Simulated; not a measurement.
All numbers below come from an electronic-structure code, DFT PBEsol, scalar-relativistic, plane waves, PAW.

Plane waves to 420 eV, a k mesh through Γ of 6×6×8 on the computed 4-atom cell and Gaussian smearing (0.10 eV); no spin polarisation.

```xyz
4
Lattice="-2.9054 3.1781 6.6462 3.1781 -2.9054 6.6462 3.0324 3.0324 -6.5198" Properties=species:S:1:pos:R:3 pbc="T T T"
K     0.1308    3.1742    3.3863
K     3.2400    0.0650    3.3863
K     0.1011    0.1716    6.6462
Sr   -0.0306    0.0306    0.0000
```

Q: Is this geometry at equilibrium? Which atom feels the largest force?

A: It isn't. Atom 2 (K) feels (-0.06, 0.06, 0.00) eV/Å, 0.090 eV/Å in size.

Q: Give all forces and the stress.

A:
| atom | Fx | Fy | Fz |
| --- | --- | --- | --- |
| K1 | 0.027 | -0.027 | 0.000 |
| K2 | -0.063 | 0.063 | 0.000 |
| K3 | 0.019 | -0.019 | 0.000 |
| Sr4 | 0.018 | -0.018 | 0.000 |
Stress (GPa, compression positive):
```
 0.17 -0.26 -0.18
-0.26  0.17 -0.18
-0.18 -0.18  0.15
```

The PBEsol single point behind this (4 atoms in its input) needed 44 s (wall time) on one thread (processor not recorded). Launch command: `dft run input.yaml --threads 1 --pin off --max-ram 1331MiB --backend cpu --events-out ev --progress --plain --runs-dir out`. The program was a development build.
